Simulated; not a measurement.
GdB2Ru3:
```cif
data_B2GdRu3
_chemical_formula_sum 'Gd1 B2 Ru3'
_space_group_name_H-M_alt 'P 1'
_space_group_IT_number 1
_cell_length_a 5.49672
_cell_length_b 5.49672
_cell_length_c 3.01661
_cell_angle_alpha 90.000
_cell_angle_beta 90.000
_cell_angle_gamma 120.000
loop_
_space_group_symop_operation_xyz
  'x, y, z'
loop_
_atom_site_label
_atom_site_type_symbol
_atom_site_fract_x
_atom_site_fract_y
_atom_site_fract_z
_atom_site_occupancy
Gd1 Gd 0.00000 0.00000 0.00000 1
B1 B 0.33333 0.66667 0.00000 1
B2 B 0.66667 0.33333 0.00000 1
Ru1 Ru 0.50000 0.00000 0.50000 1
Ru2 Ru 0.50000 0.50000 0.50000 1
Ru3 Ru 0.00000 0.50000 0.50000 1
```
The run started spin-polarised and ended ferrimagnetic, with small Ru moments opposite to the Gd moments.

Relaxed with r²SCAN.

Problem. Which orbitals make up the states near the Fermi level in r²SCAN in a plane-wave PAW code?

Solution. Within 0.5 eV of the Fermi level: Ru 4d 78 %, Gd 5d 9 %, B 2p 8 %. Projections are on Löwdin-orthogonalised atomic valence shells; empty p or d shells of many metals are not among them.

Problem. Tabulate the density of states.

Solution. States/eV per cell of 6 atoms, in 0.25 eV bins, energy from the Fermi level.

```tsv
E (eV)	total	Ru 4d	Gd 4f	B 2p
-7.85	1.32	0.42	0.00	0.08
-7.60	0.96	0.31	0.00	0.07
-7.35	0.49	0.14	0.00	0.05
-7.10	0.13	0.03	0.00	0.01
-6.85	0.22	0.07	0.00	0.03
-6.60	0.35	0.13	0.00	0.08
-6.35	0.50	0.23	0.00	0.15
-6.10	0.73	0.35	0.00	0.23
-5.85	1.05	0.51	0.01	0.33
-5.60	1.75	0.79	0.03	0.59
-5.35	2.29	1.07	0.07	0.76
-5.10	4.15	1.98	0.25	1.33
-4.85	13.55	3.43	7.84	1.53
-4.60	22.08	2.63	17.83	1.14
-4.35	5.44	2.74	1.08	1.18
-4.10	5.40	3.37	0.28	1.17
-3.85	5.94	3.87	0.20	1.17
-3.60	5.75	3.80	0.14	1.03
-3.35	6.52	4.51	0.06	1.18
-3.10	4.67	3.13	0.05	0.59
-2.85	5.18	3.66	0.05	0.69
-2.60	4.94	3.61	0.03	0.70
-2.35	4.47	3.27	0.02	0.67
-2.10	4.27	3.06	0.02	0.59
-1.85	3.62	2.59	0.02	0.35
-1.60	4.79	3.62	0.03	0.26
-1.35	5.56	4.39	0.03	0.29
-1.10	7.77	6.32	0.05	0.39
-0.85	8.04	6.39	0.06	0.42
-0.60	6.17	4.95	0.05	0.45
-0.35	5.31	4.31	0.04	0.45
-0.10	4.05	3.39	0.04	0.28
0.15	2.96	2.34	0.03	0.26
0.40	3.22	2.03	0.04	0.29
0.65	1.84	0.89	0.03	0.25
0.90	1.41	0.57	0.04	0.19
1.15	1.41	0.68	0.06	0.17
1.40	2.27	1.11	0.09	0.26
1.65	2.84	1.51	0.21	0.35
1.90	2.73	1.16	0.51	0.36
2.15	6.58	1.64	3.76	0.36
2.40	9.10	1.57	6.18	0.47
2.65	18.06	1.78	14.45	0.64
2.90	4.67	1.65	0.99	0.77
3.15	4.57	1.93	0.35	0.96
3.40	4.83	1.85	0.23	1.04
3.65	3.10	0.92	0.13	0.79
3.90	2.17	0.49	0.08	0.56
4.15	1.80	0.35	0.05	0.47
4.40	1.40	0.24	0.04	0.34
4.65	1.79	0.27	0.03	0.43
```

Space group P6/mmm. The workflow started from a Materials Project entry (that database holds measured and hypothetical structures alike); the Crystallography Open Database files this formula in space group No. 191, but the cells were not matched. Whether it is the stable phase at ambient conditions was not checked. Symmetry was held in the r²SCAN relaxation; its stability against distortions is not shown here. Spin order of the final state: ferrimagnetic (all Gd moments parallel, small Ru moments opposite to them), chosen from 2 collinear starts compared on coarse meshes (ties went to the first, and starts can fall back to one state), not a proven ground state. The 4f shell is in the valence, and the state reached may lie above the lowest one. Other orbital occupations within this spin state were not tried. No Hubbard U is applied. Spin–orbit coupling is left out wherever it is not named.

Potentials: the later of the program's two PAW sets.
